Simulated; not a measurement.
MgSnN₂:
```xyz
16
Lattice="5.8595 0.0000 0.0000 0.0000 6.8152 0.0000 0.0000 0.0000 5.4268" Properties=species:S:1:pos:R:3 pbc="T T T"
Mg     3.4159     5.9663     5.3891
Mg     2.4436     0.8489     2.6757
Mg     5.3734     2.5587     2.6757
Mg     0.4861     4.2565     5.3891
Sn     3.4215     2.5510     5.4036
Sn     2.4380     4.2642     2.6902
Sn     5.3677     5.9585     2.6902
Sn     0.4918     0.8566     5.4036
N      3.3943     2.5725     2.0387
N      2.4652     4.2427     4.7520
N      5.3949     5.9800     4.7520
N      0.4646     0.8351     2.0387
N      3.4240     5.9493     2.0435
N      2.4355     0.8659     4.7569
N      5.3652     2.5417     4.7569
N      0.4942     4.2734     2.0435
```

Tensor components refer to the Cartesian frame of this cell.

Give the proper piezoelectric stress tensor with relaxed ions from DFT-LDA with PAW potentials.

In C/m², rows x, y, z, Voigt columns; mesh uncertainty up to 0.01.
```
 0.00   0.00   0.00   0.00  -0.43   0.00
 0.00   0.00   0.00  -0.38   0.00   0.00
-0.58  -0.63   1.41   0.00   0.00   0.00
```

The elastic tensor of the same run (GPa):

```tsv
	1	2	3	4	5	6
1	234	105	84.8	0.0	0.0	0.0
2	105	219	85.9	0.0	0.0	0.0
3	84.8	85.9	219	0.0	0.0	0.0
4	0.0	0.0	0.0	62.5	0.0	0.0
5	0.0	0.0	0.0	0.0	57.8	0.0
6	0.0	0.0	0.0	0.0	0.0	65.8
```

Convert to strain constants d = e·S.

In pC/N:
```
 0.0   0.0   0.0   0.0  -7.4   0.0
 0.0   0.0   0.0  -6.1   0.0   0.0
-3.8  -4.9   9.8   0.0   0.0   0.0
```

Space group Pna2_1. The cell was relaxed with LDA under the symmetry of its start. Signs of piezoelectric constants follow the polarity of the cell as given. Scalar-relativistic: spin–orbit coupling is off unless named, which matters more the heavier the elements.

Potentials: the later of the program's two PAW sets.
